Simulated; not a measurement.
# Al2W: rattling a relaxed structure

It was reached by relaxing an invented guess, and it needn't be the stable form of this composition.

Method: DFT PBE, scalar-relativistic, plane waves, PAW. Plane waves to 420 eV, a k mesh through Γ of 10×8×8 on the computed 6-atom cell and Gaussian smearing (0.10 eV); no spin polarisation.

The cell below (6 atoms, space group Pmmn (No. 59)) is relaxed within its symmetry.

```xyz
6
Lattice="3.8028 0.0000 0.0000 0.0000 5.3496 0.0000 0.0000 0.0000 5.1167" Properties=species:S:1:pos:R:3 pbc="T T T"
Al    0.0000    1.2627    0.8327
Al    0.0000    4.0869    0.8327
Al    1.9014    1.4121    4.2841
Al    1.9014    3.9375    4.2841
W     0.0000    0.0000    3.1325
W     1.9014    2.6748    1.9843
```

For the test a repeat of it with 12 atoms (edges 3.80, 5.35, 10.23 Å) was strained at random (σ = 1.5 % a component), the atoms were moved at random (σ = 0.05 Å), and all was relaxed again on a coarse 6×4×2 mesh (in the run’s order of axes) with 0.20 eV smearing, with no symmetry imposed.

These runs have no spin–orbit coupling, which can matter for W.

**Question.** Is the structure stable against such a distortion?

**Answer.** It doesn't return. The energy falls by 262 meV/atom on that mesh, the volume changes by -0.2 %, and the end has space group Pnma (No. 62) at a loose tolerance. Relaxed again on a 4×12×6 mesh with 0.10 eV smearing, the new structure lies 259 meV/atom below the first (mesh in the axes of the run's cell; the cell below is made exact in the group named). Space group Pnma (No. 62), orthorhombic, a = 10.204 Å, b = 3.346 Å, c = 6.078 Å. Around Al on its first site lie 5 Al at 2.64–2.66 Å and 3 W at 2.72–2.79 Å; Al on its second site has 3 Al at 2.64–2.66 Å and 4 W at 2.65–2.86 Å; W has 2 W at 2.62 Å, 7 Al at 2.65–2.86 Å and 2 W at 3.35 Å.

```cif
data_structure
_symmetry_space_group_name_H-M 'Pnma'
_symmetry_Int_Tables_number 62
_cell_length_a 10.2042
_cell_length_b 3.3455
_cell_length_c 6.0778
_cell_angle_alpha 90.000
_cell_angle_beta 90.000
_cell_angle_gamma 90.000
_cell_volume 207.49
loop_
_atom_site_label
_atom_site_type_symbol
_atom_site_symmetry_multiplicity
_atom_site_Wyckoff_symbol
_atom_site_fract_x
_atom_site_fract_y
_atom_site_fract_z
_atom_site_occupancy
Al1 Al 4 c 0.89918 0.75000 0.01746 1
Al2 Al 4 c 0.29456 0.75000 0.88004 1
W1 W 4 c 0.05405 0.75000 0.63884 1
```

Wall time of the runs, where recorded: PBE single point (12 atoms), 4.4 s; PBE cell relaxation (3 runs, 6 to 12 atoms), 20 s to 2.1 min each. They ran on one thread of AMD EPYC 9R45 (Zen 5). Launch command: `dft run input.yaml --threads 1 --pin off --max-ram 2560MiB --backend cpu --events-out ev --progress --plain --runs-dir out`. The times give a sense of scale, and aren't a controlled comparison. The hosts were shared, so the times are rough. The program was a development build.
